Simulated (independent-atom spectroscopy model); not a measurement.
Model calculation of the refractive index n = 1 − δ + i β from Henke atomic scattering factors, independent atoms; the tables cover 30 eV to 30 keV.

The intended calculation: SmB₂, density 7.489 g/cm³, photon energy 17479.3 eV.

Question: This was typed. What does the program do?

```yaml
formula: SmB2
density: 7.489   # g/cm3
photon_energy: 17.4793   # eV
```

Answer: It refuses the input: photon energy outside the tables. The energy was typed in keV where eV is read. The sound input gives δ = 4.265e-06 and β = 2.199e-07.
